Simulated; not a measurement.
CaCu₅:
```cif
data_CaCu5
_chemical_formula_sum 'Ca1 Cu5'
_space_group_name_H-M_alt 'P6/mmm'
_space_group_IT_number 191
_space_group_name_Hall '-P 6 2'
_cell_length_a 5.12367
_cell_length_b 5.12367
_cell_length_c 4.04625
_cell_angle_alpha 90.000
_cell_angle_beta 90.000
_cell_angle_gamma 120.000
loop_
_atom_site_label
_atom_site_type_symbol
_atom_site_symmetry_multiplicity
_atom_site_Wyckoff_symbol
_atom_site_fract_x
_atom_site_fract_y
_atom_site_fract_z
_atom_site_occupancy
Ca1 Ca 1 a 0.00000 0.00000 0.00000 1
Cu1 Cu 2 c 0.33333 0.66667 0.00000 1
Cu2 Cu 3 g 0.50000 0.50000 0.50000 1
```

Relaxed with PBE.

### Question
Which orbitals make up the states near the Fermi level in plane-wave PAW PBE?

### Answer
Within 0.5 eV of the Fermi level: Cu 4s 36 %, Cu 3d 22 %, Ca 4s 8 %, outside the projected shells 34 %. Projections are on Löwdin-orthogonalised atomic valence shells; empty p or d shells of many metals are not among them.

### Question
Tabulate the density of states.

### Answer
States/eV per cell of 6 atoms, in 0.25 eV bins, energy from the Fermi level.

| E (eV) | total | Cu 3d | Cu 4s | Ca 4s |
|---|---|---|---|---|
| -7.85 | 0.33 | 0.01 | 0.27 | 0.04 |
| -7.60 | 0.47 | 0.02 | 0.39 | 0.05 |
| -7.35 | 0.61 | 0.03 | 0.50 | 0.06 |
| -7.10 | 0.75 | 0.04 | 0.63 | 0.06 |
| -6.85 | 1.01 | 0.08 | 0.85 | 0.06 |
| -6.60 | 1.10 | 0.10 | 0.93 | 0.05 |
| -6.35 | 0.97 | 0.10 | 0.81 | 0.03 |
| -6.10 | 0.88 | 0.11 | 0.72 | 0.02 |
| -5.85 | 1.19 | 0.18 | 0.95 | 0.04 |
| -5.60 | 1.41 | 0.26 | 1.07 | 0.05 |
| -5.35 | 1.49 | 0.36 | 1.05 | 0.05 |
| -5.10 | 1.55 | 0.50 | 0.95 | 0.07 |
| -4.85 | 2.38 | 1.13 | 1.12 | 0.09 |
| -4.60 | 3.88 | 2.77 | 0.98 | 0.09 |
| -4.35 | 4.52 | 3.42 | 0.94 | 0.09 |
| -4.10 | 10.18 | 8.65 | 1.30 | 0.11 |
| -3.85 | 16.06 | 14.52 | 0.77 | 0.60 |
| -3.60 | 22.70 | 21.63 | 0.64 | 0.20 |
| -3.35 | 18.87 | 17.88 | 0.66 | 0.05 |
| -3.10 | 22.29 | 21.09 | 0.71 | 0.05 |
| -2.85 | 13.93 | 13.07 | 0.51 | 0.04 |
| -2.60 | 17.51 | 16.63 | 0.56 | 0.05 |
| -2.35 | 33.71 | 32.96 | 0.52 | 0.02 |
| -2.10 | 20.06 | 19.32 | 0.54 | 0.02 |
| -1.85 | 11.16 | 10.46 | 0.52 | 0.03 |
| -1.60 | 7.18 | 6.44 | 0.55 | 0.09 |
| -1.35 | 2.12 | 1.18 | 0.65 | 0.15 |
| -1.10 | 1.91 | 0.86 | 0.64 | 0.23 |
| -0.85 | 1.80 | 0.70 | 0.65 | 0.23 |
| -0.60 | 1.83 | 0.60 | 0.69 | 0.25 |
| -0.35 | 1.93 | 0.54 | 0.75 | 0.23 |
| -0.10 | 2.25 | 0.56 | 0.92 | 0.19 |
| 0.15 | 2.58 | 0.49 | 0.93 | 0.15 |
| 0.40 | 2.57 | 0.39 | 0.78 | 0.17 |
| 0.65 | 2.41 | 0.31 | 0.68 | 0.20 |
| 0.90 | 3.25 | 0.31 | 0.62 | 0.20 |
| 1.15 | 2.86 | 0.23 | 0.43 | 0.13 |
| 1.40 | 2.74 | 0.20 | 0.37 | 0.09 |
| 1.65 | 2.41 | 0.16 | 0.28 | 0.05 |
| 1.90 | 2.06 | 0.12 | 0.22 | 0.04 |
| 2.15 | 2.15 | 0.11 | 0.21 | 0.04 |
| 2.40 | 2.35 | 0.10 | 0.16 | 0.03 |
| 2.65 | 1.86 | 0.07 | 0.11 | 0.02 |
| 2.90 | 1.67 | 0.05 | 0.06 | 0.02 |
| 3.15 | 1.66 | 0.05 | 0.06 | 0.05 |
| 3.40 | 3.11 | 0.09 | 0.13 | 0.18 |
| 3.65 | 2.17 | 0.05 | 0.07 | 0.09 |
| 3.90 | 2.30 | 0.04 | 0.05 | 0.06 |
| 4.15 | 3.67 | 0.06 | 0.12 | 0.13 |
| 4.40 | 4.05 | 0.06 | 0.25 | 0.17 |
| 4.65 | 3.36 | 0.05 | 0.29 | 0.10 |

The cell is a constructed one: a structure type filled with these elements; the Crystallography Open Database copy checked does not list it. Whether it is the stable phase at ambient conditions was not checked. Symmetry was held in the PBE relaxation; whether a distortion lowers the energy is not shown. The run is not spin-polarised.

Potentials: the later of the program's two PAW sets.
